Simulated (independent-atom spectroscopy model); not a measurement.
Ion backscattering of Er₃FeGe₃

Material: Er₃FeGe₃, density 9.046 g/cm³ (from a DFT-relaxed cell). Calculated for a thin film: kinematic factor at the mean atomic weight, Rutherford cross section in the laboratory frame with L'Ecuyer screening, area = atoms × cross section. Energy loss, isotope splitting and nuclear resonances are left out, resolution is ideal, and atoms about as light as the ion give no peak.

Conditions: 0.3 MeV ¹H ions, scattering angle 170°.

| energy (keV) | assignment | relative intensity | kinematic factor | cross section (b/sr) |
| --- | --- | --- | --- | --- |
| 279.3 | Fe | 5.0 | 0.9309 | 9.75 |
| 283.9 | Ge | 22.8 | 0.9464 | 14.7 |
| 292.9 | Er | 100.0 | 0.9764 | 64.5 |

Question: How do the shares of the listed intensity compare with the atomic fractions?

Answer: Er: 78.2 % of the intensity, 42.9 % of the atoms; Ge: 17.8 % of the intensity, 42.9 % of the atoms; Fe: 3.9 % of the intensity, 14.3 % of the atoms. The Rutherford cross section grows roughly as Z².
